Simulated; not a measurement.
Input:

Input:
```yaml
crystal:
  lattice:
    - [2.9210002775, 0.0, 0.0]
    - [0.0, 2.9210002775, 0.0]
    - [0.0, 0.0, 2.9210002775]
  atoms:
    - { symbol: Mn, position: [0.0, 0.0, 0.0] }
    - { symbol: Ni, position: [0.5, 0.5, 0.5] }
kpoints:
  mp_grid: { grid: [14, 14, 14] }
  band_path:
    path:
      - [[0.0, 0.0, 0.0], [0.0, 0.5, 0.0], [0.5, 0.5, 0.0], [0.0, 0.0, 0.0], [0.5, 0.5, 0.5], [0.0, 0.5, 0.0]]  # Γ-X-M-Γ-R-X
      - [[0.5, 0.5, 0.5], [0.5, 0.5, 0.0]]  # R-M
    npoints: 18
hamiltonian:
  xc: r2scan
  pseudopotentials: { kind: paw }
magnetization: { spin_polarized: true }
scf:
  n_extra_bands: 10
  convergence: { dr2_threshold: 0.0000000001 }
  occupations: { method: gaussian, width: 0.1 }
checkpoint: { write: metal.run }
output:
  forces: true
  stress: true
  eigenvalues: true
  cutoff_correction: 700 eV
  dos:
    e_range: [-15.0, 12.0]
    de: 0.05
    nscf_kmesh: { grid: [21, 21, 21] }
    projected: { site_lists: { cell: [Mn, Ni] } }
```

Output (shortened):

```
Pseudopotential: Mn, paw, valence charge 15
Pseudopotential: Ni, paw, valence charge 18
Functional definition: r2SCAN
Crystal: 2 atoms, lattice volume = 24.923 Å³
Basis set: ecut = 500 eV, 619 PW (Γ), exchange–correlation on 96×96×96 points (64 copies of the dense FFT grid, shifted against one another)
Bands: 27, of which v1, the nominal top of the filled ones, is band 17 counted from 1 (16 counted from 0)
Symmetry: 48 space group operations
Space group: Pm-3m (ITA 221), of the structure as read, at distance tolerance 2.9e-5 Å
k-points: 120 of 2744
iter 1 solved again at ethr=1.93e-3 eV; its pass at ethr=3.10e-3 eV (dr2=6.37e-1 eV) is discarded
SCF iter   1: F=—  HF=-9748.515126 eV  |F-HF|=—  |Δ(HF+E_count)|=         —  Δρ=4.48e-2 (↑3.27e-2 ↓4.48e-2)  dr2=6.50e-1  dr2_τ=7.91e-3  dr2_m=1.80e-1  M=4.686 μB ∫|m|=4.778 μB  β_m=1.00  ethr=1.93e-3  ⟨swp⟩=3.5  Hψ=39469  notcnv=0
Mixer restart at iter 1: flushing history
preconditioner: auto → none
SCF iter   2: F=—  HF=-9748.685921 eV  |F-HF|=—  |Δ(HF+E_count)|=   1.71e-1  Δρ=2.30e-2 (↑1.60e-2 ↓2.30e-2)  dr2=1.03e-1  dr2_τ=1.47e-3  dr2_m=4.88e-2  M=4.735 μB ∫|m|=4.946 μB  β_m=1.00  ethr=1.93e-3  ⟨swp⟩=3.6  Hψ=15576  notcnv=0  defer=67  κ⁻¹=1.0e0(r=1)
SCF iter   3: F=—  HF=-9749.307200 eV  |F-HF|=—  |Δ(HF+E_count)|=         —  Δρ=4.95e-2 (↑1.94e-2 ↓4.95e-2)  dr2=2.10e-1  dr2_τ=1.55e-3  dr2_m=2.18e-1  M=5.000 μB ∫|m|=5.285 μB  β_m=1.00  ethr=3.12e-4  ⟨swp⟩=2.2  Hψ=10452  notcnv=0  defer=911
Mixer restart at iter 3: flushing history
SCF iter   4: F=—  HF=-9750.587097 eV  |F-HF|=—  |Δ(HF+E_count)|=    1.28e0  Δρ=1.25e-1 (↑5.98e-2 ↓1.25e-1)  dr2=4.67e0  dr2_τ=6.43e-3  dr2_m=4.65e-1  M=4.774 μB ∫|m|=5.083 μB  β_m=1.00  ethr=1.52e-4  ⟨swp⟩=3.2  Hψ=15038  notcnv=0  defer=918
SCF iter   5: F=—  HF=-9749.882308 eV  |F-HF|=—  |Δ(HF+E_count)|=   7.05e-1  Δρ=8.31e-2 (↑1.39e-2 ↓8.31e-2)  dr2=1.54e0  dr2_τ=1.25e-2  dr2_m=3.12e-1  M=4.985 μB ∫|m|=5.296 μB  β_m=1.00  ethr=1.52e-4  ⟨swp⟩=3.9  Hψ=18314  notcnv=0  defer=917  κ⁻¹=1.0e0(r=1)
SCF iter   6: F=—  HF=-9749.812833 eV  |F-HF|=—  |Δ(HF+E_count)|=   6.95e-2  Δρ=1.21e-2 (↑8.46e-3 ↓1.21e-2)  dr2=5.24e-2  dr2_τ=6.55e-4  dr2_m=8.20e-3  M=4.864 μB ∫|m|=5.163 μB  β_m=1.00  ethr=1.52e-4  ⟨swp⟩=3.0  Hψ=15152  notcnv=0  defer=913  κ⁻¹=1.6e-2(r=2)
SCF iter   7: F=—  HF=-9749.843210 eV  |F-HF|=—  |Δ(HF+E_count)|=   3.04e-2  Δρ=6.34e-3 (↑2.78e-3 ↓6.34e-3)  dr2=1.30e-2  dr2_τ=5.11e-5  dr2_m=1.27e-3  M=4.864 μB ∫|m|=5.165 μB  β_m=1.00  ethr=1.52e-4  ⟨swp⟩=2.0  Hψ=8590  notcnv=0  defer=913  κ⁻¹=8.6e-4(r=3)
SCF iter   8: F=—  HF=-9749.857996 eV  |F-HF|=—  |Δ(HF+E_count)|=   1.48e-2  Δρ=5.40e-3 (↑1.83e-3 ↓5.40e-3)  dr2=7.68e-3  dr2_τ=2.79e-5  dr2_m=1.19e-3  M=4.853 μB ∫|m|=5.155 μB  β_m=1.00  ethr=3.95e-5  ⟨swp⟩=1.0  Hψ=6480  notcnv=0  defer=913  κ⁻¹=1.0e-5(r=4)
SCF iter  21: F=-9749.877721 eV  HF=-9749.877721 eV  |F-HF|=1.82e-12  |Δ(HF+E_count)|=  3.64e-12  Δρ=2.69e-8 (↑2.69e-8 ↓2.22e-8)  dr2=2.52e-13  dr2_τ=2.49e-15  dr2_m=4.71e-15  M=4.807 μB ∫|m|=5.107 μB  ethr=1.00e-12  ⟨swp⟩=7.5  Hψ=28795  notcnv=0
SCF 1 converged in 21 iterations: F = -9749.877721 eV  dr2 = 2.52e-13
Stability not checked (another_mixer)
NSCF: frozen V_eff on 110 k-points
NSCF: frozen V_eff on 286 k-points
SCF converged after 21 iterations
Magnetization: 4.8069 μB (18.9035 up, 14.0965 down)
Absolute magnetization: 5.1083 μB (∫|ρ↑−ρ↓|, with the PAW one-centre terms)
Spin contamination: 0.1391 ħ² per cell (⟨S²⟩ above its minimum at these occupations)
Per-site moments (μB) at R_I (Å): [(3.7799348618351156, 1.0434849334702632), (1.015612414533427, 1.0434849334702632)]
Free energy (F): -9749.877721 eV
Harris-Foulkes:  -9749.877721 eV  (|F-HF|=1.82e-12)
Internal energy: -9749.872733 eV  (E = F + TS)
E sigma→0 (E₀):  -9749.875227 eV
Entropy (-TS):   -0.004988 eV (-2.494 meV/atom)
Estimated correction to a cutoff of 700 eV: -0.005397 eV
Fermi energy:    16.967610 eV
--- Per-component energies (eV) ---
  E_band       = -571.753899
  E_kinetic    = 582.324734
  E_local      = -5429.989764  (includes V_loc(G=0)·N_el)
  E_nonlocal   = 888.232663
  E_hartree    = 2261.845300
  E_xc         = -187.428894
  E_vxc        = -276.990616  (∫ρ·V_xc dr)
  E_paw        = -2957.446674  (= ΣΔE_a)
  E_vpaw       = -878.762967  (= ΣTr[D̂ρ^β])
  E_aug_tail   = 0.000227  (compensation charges beyond the density's cutoff)
  E_vtau       = 19.741193  (kinetic-family band-sum trace: ∫τ·v_τ [+ j·A + Jᵃ·Aᵃ] dr)
  E_ewald      = -4906.827213
  E_core_change = -0.583112  (= ΣΔE_core)
  E_smearing   = -0.004988  (= −TS)
  E_closure    = 0.000000  (closes the sum)
  Σ components = -9749.877721   (vs F -9749.877721, Δ=0.00e0)
  [band-id]    e_kinetic+e_local+e_nonlocal+2·e_hartree+e_vxc+e_vpaw+e_augmentation_tail+e_vtau = -571.753929   (vs E_band -571.753899, Δ=-3.02e-5)
--- Forces (eV/Å), atoms counted from 1 ---
  atom   1  Mn     0.00000000     0.00000000     0.00000000
  atom   2  Ni     0.00000000     0.00000000     0.00000000
  max |Σ_I F_I| component: 0.0 eV/Å
--- Stress (GPa, compression-positive) ---
       -0.003321       0.000000       0.000000
        0.000000      -0.003321       0.000000
        0.000000       0.000000      -0.003321
  P = ⅓ Tr σ = -0.0033 GPa (-0.033 kbar)
--- Band table (eV; the first three rows and the last of 240) ---
  k-point 0 ↑: bands = ["-91.5444", "-67.8929", "-50.4280", "-50.4280", "-50.4280", "-35.3300", "-35.3300", "-35.3300", "7.6074", "11.3191", "11.3191", "13.5047", "13.5047", "13.5047", "14.4427", "14.4427", "15.5728", "15.5728", "15.5728", "25.3452", …
  k-point 1 ↑: bands = ["-91.5443", "-67.8926", "-50.4288", "-50.4279", "-50.4279", "-35.3337", "-35.3297", "-35.3297", "7.7094", "11.3581", "11.3587", "13.5044", "13.5044", "13.5292", "14.4051", "14.4579", "15.4980", "15.4980", "15.5469", "24.5743", …
  k-point 2 ↑: bands = ["-91.5442", "-67.8918", "-50.4312", "-50.4277", "-50.4277", "-35.3442", "-35.3290", "-35.3290", "8.0114", "11.4690", "11.4734", "13.5062", "13.5062", "13.6015", "14.2938", "14.5018", "15.2937", "15.2937", "15.4706", "22.9504", …
  k-point 119 ↓: bands = ["-89.7533", "-62.4434", "-48.7009", "-48.7009", "-48.7009", "-29.9916", "-29.9916", "-29.9916", "13.6367", "13.6367", "13.6367", "15.3745", "15.3745", "15.3745", "16.7638", "16.7638", "20.6221", "20.6221", "24.8139", "24.8139", …
```

Cost: roughly 90 core-seconds on shared cores.

The workflow started from a Materials Project entry (that database holds measured and hypothetical structures alike); the Crystallography Open Database files this formula in space group No. 221, but the cells were not matched. Whether it is the stable phase at ambient conditions was not checked. The r²SCAN relaxation kept the symmetry of its start; its stability against distortions is not shown here. The run started spin-polarised, from site moments that are left out of the input above. Spin order of the final state: ferromagnetic, chosen from 5 collinear starts compared on coarse meshes (ties went to the first, and starts can fall back to one state), not a proven ground state. Other orbital occupations within this spin state were not tried. For itinerant 3d metals, meta-GGAs of the SCAN family and hybrids are commonly reported to give too large moments.

Potentials: the later of the program's two PAW sets.

The program is a plane-wave DFT code.
